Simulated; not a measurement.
## From formation energies to a reaction energy: Al3GaN4

These are results of DFT PBE, scalar-relativistic, plane waves, PAW, not measurements. All cells share a 420 eV cutoff and Γ-centred k meshes spaced at most about 0.3 Å⁻¹ (2π included). No spin polarisation.

The zero of energy is the elements' standard structures at the same level (N₂ as a molecule); no fitted shifts are applied.

Temperature and zero-point effects are left out.

A trial structure of Al3GaN4 (reached from: Al and Ga ordered on zinc blende sites; relaxed: space group P-4m2 (No. 115), a = 3.142 Å, c = 8.860 Å) has a formation energy of -1.117 eV/atom. At its composition the lowest mixture among the elements and 8 reference phases computed alike (others may be missing) consists of these:

```
       phase             source  ΔE_f (eV/atom)
AlN (P6_3mc)                COD          -1.368
GaN (P6_3mc)  Materials Project          -0.443
```

Problem. Write the balanced decomposition and find its energy per atom, per formula unit and per mole of formula units.

Solution. Balancing Al, Ga and N gives Al3GaN4 → 3 AlN + GaN. The left side holds 8 atoms, and the products take 6/8 (AlN) and 2/8 (GaN) of them. The mixture therefore lies at 6/8 × (-1.368) + 2/8 × (-0.443) = -1.137 eV/atom. The reaction energy is -1.137 − (-1.117) = -0.020 eV/atom. Times 8 atoms that is -0.160 eV per Al3GaN4, and times 96.485 it is -15 kJ per mole of Al3GaN4. Decomposition is downhill, so the trial structure is unstable against this mixture. A margin this small is within the errors of the functional.
